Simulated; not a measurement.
Level of theory: DFT PBE, scalar-relativistic, plane waves, PAW. Settings: cutoff 420 eV, Γ-centred meshes spaced at most about 0.3 Å⁻¹, and about 0.25 Å⁻¹ or finer for metals (2π included), Gaussian smearing. No spin polarisation.

The zero of energy is the elements' standard structures at the same level; no fitted shifts are applied.

All energies are static (0 K, no zero-point motion). For metals, differences of a few meV/atom aren't resolved. Spin–orbit coupling, which can matter for Ta, is left out. The reference form of C is held partly by dispersion forces, which this level lacks.

The competitors are the elements and 8 reference phases of this chemical system (from databases or known types: Ta2C, Ta3C2, Ta4C3, TaC, Zr10C9, Zr3Ta, ZrC, ZrTaC2), relaxed at the same level; other known phases may be missing.

Question: Propose a crystal containing Zr, Ta and C that lies within 0.1 eV/atom of the hull of database phases or under it, and is metallic.

Answer: ZrTa₂C₂, space group R-3m (No. 166), at -0.727 eV/atom against the elements, with no gap on its mesh. Zr is surrounded by 6 C at 2.35 Å, 6 Zr at 3.20 Å and 6 Ta at 3.20 Å; around Ta lie 3 C at 2.18 Å, 9 Ta at 3.06–3.20 Å and 3 Zr at 3.20 Å; C has 3 Ta at 2.18 Å and 3 Zr at 2.35 Å.

```cif
data_structure
_symmetry_space_group_name_H-M 'R-3m:H'
_symmetry_Int_Tables_number 166
_cell_length_a 3.1977
_cell_length_b 3.1977
_cell_length_c 23.0144
_cell_angle_alpha 90.000
_cell_angle_beta 90.000
_cell_angle_gamma 120.000
_cell_volume 203.81
loop_
_atom_site_label
_atom_site_type_symbol
_atom_site_symmetry_multiplicity
_atom_site_Wyckoff_symbol
_atom_site_fract_x
_atom_site_fract_y
_atom_site_fract_z
_atom_site_occupancy
Zr1 Zr 3 a 0.00000 0.00000 0.00000 1
Ta1 Ta 6 c 0.33333 0.66667 0.88641 1
C1 C 6 c 0.66667 0.33333 0.72978 1
```

The lowest competing mixture:

```csv
phase,space group,source,share of atoms,ΔE_f (eV/atom)
Ta2C,P-3m1 (No. 164),COD,0.6000,-0.617
ZrC,Fm-3m (No. 225),textbook type,0.4000,-0.858
```

The candidate lies 14 meV/atom below it. The candidate matches no cell in the subsets of the Crystallography Open Database and the Materials Project at hand. So it is stable against the phases compared, though an unlisted phase or errors of the functional could undo that. Whether it is a true minimum wasn't tested by phonons. Other answers may fit too; this one was computed.
